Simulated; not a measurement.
TiO₂ in space group Pbcn (No. 60; Ti on 4c, O on 8d), the unnamed program at the PBE level (PAW). The conduction-band minimum lies on the Γ–Z line, 98 % of the way from Γ, with 2 equivalent valleys. Second derivatives d²E/dk² of the lowest band at one valley (eV·Å²), along Cartesian directions:

| direction | d²E/dk² |
|---|---|
| [100] | 4.359 |
| [010] | 2.569 |
| [001] | 3.988 |
| [110] | 3.463 |
| [101] | 4.172 |
| [011] | 3.278 |

Q: Find the principal effective masses, the density-of-states mass and the conductivity mass.

A: Off-diagonal terms follow from H_xy = H[110] − (H_xx + H_yy)/2, and m*/mₑ = 7.620 eV·Å² over each eigenvalue: 1.7, 1.9, 3.0. One valley's DOS mass (m₁m₂m₃)^(1/3) = 2.1, conductivity mass 3/(Σ 1/mᵢ) = 2.1 mₑ.

Q: What effective density of states Nc follows at 300 K for parabolic valleys?

A: Nc = 2.509e19 × 2 × (2.1)^(3/2) ≈ 1.5e20 cm⁻³.

This is a known high-pressure phase of the composition, computed here at zero pressure and temperature. Symmetry was held in the PBE relaxation; whether a distortion lowers the energy is not shown. The run is not spin-polarised.

Potentials: the later of the program's two PAW sets.

Edges and masses are those of Kohn–Sham bands, whose gap is no quasiparticle gap.
